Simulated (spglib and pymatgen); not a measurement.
Space group Pm-3m (No. 221); a = 3.9009 Å, b = 3.9009 Å, c = 3.9009 Å, α = 90.00°, β = 90.00°, γ = 90.00°

```tsv
atom	site	symmetry	x	y	z
Sr	1a	m-3m	0.0000	0.0000	0.0000
V	1b	m-3m	0.5000	0.5000	0.5000
O	3c	4/mm.m	0.0000	0.5000	0.5000
```

Question: Expand the sites to the full conventional cell.

Answer: 5 atoms, in fractional coordinates:

| atom | x | y | z |
|---|---|---|---|
| Sr | 0.0000 | 0.0000 | 0.0000 |
| V | 0.5000 | 0.5000 | 0.5000 |
| O | 0.0000 | 0.5000 | 0.5000 |
| O | 0.5000 | 0.0000 | 0.5000 |
| O | 0.5000 | 0.5000 | 0.0000 |

Structure: Materials Project mp-18717, relaxed with DFT. (spglib and pymatgen; tolerance 0.01 Å.)
